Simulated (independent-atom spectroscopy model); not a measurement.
Calculated thin-foil intensities (RBEB ionisation, xraylib yields and rates) for an ideal detector. Only a fixed set of main lines is modelled (Kα, Kβ; from Sc Lℓ, Lη, Lα, Lβ1-4,6,15, Lγ1-3; from Gd Mα and Mβ, which are rough), and Siegbahn partners within 80 eV are merged at their weighted mean. Lines under 0.5 % are left out. Conditions: 120 keV beam, spectrum up to 20 keV.

Question: Every element of the compound shows at least one peak. Which elements are present, and in what ratio?

| energy (keV) | relative intensity |
| --- | --- |
| 1.487 | 100.0 |
| 1.554 | 1.3 |
| 1.686 | 1.1 |
| 1.922 | 27.9 |
| 1.996 | 11.9 |
| 2.068 | 1.8 |
| 2.377 | 1.6 |
| 2.696 | 42.4 |
| 2.834 | 15.4 |
| 2.906 | 3.6 |
| 3.001 | 2.8 |
| 3.144 | 1.0 |
| 3.364 | 0.61 |
| 14.933 | 13.3 |
| 16.734 | 2.2 |

In this model the signal per atom, relative to the largest, is 0.786 for the peak at 1.487, 0.988 for the peak at 1.922, 1.00 for the peak at 2.696.

Answer: Y₂Al₉Rh₃. Assignments: 1.487 Al Kα1,2, 1.554 Al Kβ1,3, 1.686 Y Lℓ, 1.922 Y Lα1,2, 1.996 Y Lβ1, 2.068 Y Lβ3,4, 2.377 Rh Lℓ, 2.696 Rh Lα1,2, 2.834 Rh Lβ1, 2.906 Rh Lβ3,4, 3.001 Rh Lβ2,15, 3.144 Rh Lγ1, 3.364 Rh Lγ2,3, 14.933 Y Kα1,2, 16.734 Y Kβ1,3. Intensity over signal per atom gives Al 100.0/0.786 ≈ 130, Y 27.9/0.988 ≈ 28, Rh 42.4/1.00 ≈ 42, in the ratio 9 : 2 : 3.
